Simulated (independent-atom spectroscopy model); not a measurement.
TbGe₂Ru₂: photoelectron survey

Material: TbGe₂Ru₂, density 9.579 g/cm³ (from a cell in the Crystallography Open Database). Simulated survey. Each area is atoms × Dirac-Hartree-Slater cross section × dipole angular factor (unpolarised light) × TPP-2M mean free path, with flat transmission and tabulated elemental binding energies, so there are no chemical shifts. The TPP-2M gap parameter is set to 0, which shortens the paths if the solid is an insulator. At this photon energy non-dipole terms are ignored and TPP-2M is extrapolated. Listed are full shells bound by more than 14 eV, with kinetic energy above 150 eV and area above 1 % of the strongest (a doublet is listed only if both partners pass the cuts on binding and kinetic energy, and then whole if its stronger partner passes 1 %); Auger lines and the 2s levels of N, O and F are left out, and shallow levels are bands in real solids.

Conditions: photon energy 5414.7 eV, 54.7° between source and analyser.

Peaks as binding energy (eV) (assignment, relative intensity): 22.6 (Tb 5p3/2, 1.5), 28.7 (Tb 5p1/2, 0.88), 43.2 (Ru 4p3/2, 3.8), 45.6 (Tb 5s, 1.0), 46.3 (Ru 4p1/2, 2.1), 75.0 (Ru 4s, 3.2), 120.8 (Ge 3p3/2, 5.5), 124.9 (Ge 3p1/2, 3.0), 150.5 (Tb 4d, 12.6), 180.1 (Ge 3s, 6.5), 280.0 (Ru 3d5/2, 6.6), 284.1 (Tb 4p3/2, 11.1), 284.2 (Ru 3d3/2, 4.7), 322.4 (Tb 4p1/2, 6.2), 396.0 (Tb 4s, 5.7), 461.5 (Ru 3p3/2, 23.7), 483.3 (Ru 3p1/2, 13.1), 586.1 (Ru 3s, 16.3), 1217.0 (Ge 2p3/2, 35.9), 1241.1 (Tb 3d5/2, 34.2), 1248.1 (Ge 2p1/2, 19.3), 1276.9 (Tb 3d3/2, 24.8), 1414.6 (Ge 2s, 34.2), 1611.0 (Tb 3p3/2, 40.8), 1768.0 (Tb 3p1/2, 21.5), 1968.0 (Tb 3s, 16.4), 2838.0 (Ru 2p3/2, 100.0), 2967.0 (Ru 2p1/2, 53.3), 3224.0 (Ru 2s, 43.9).

Task: How do the shares of the listed intensity compare with the atomic fractions?

Result: Ru: 49.1 % of the intensity, 40.0 % of the atoms; Tb: 32.0 % of the intensity, 20.0 % of the atoms; Ge: 18.9 % of the intensity, 40.0 % of the atoms. Subshell cross sections and mean free paths differ from peak to peak.
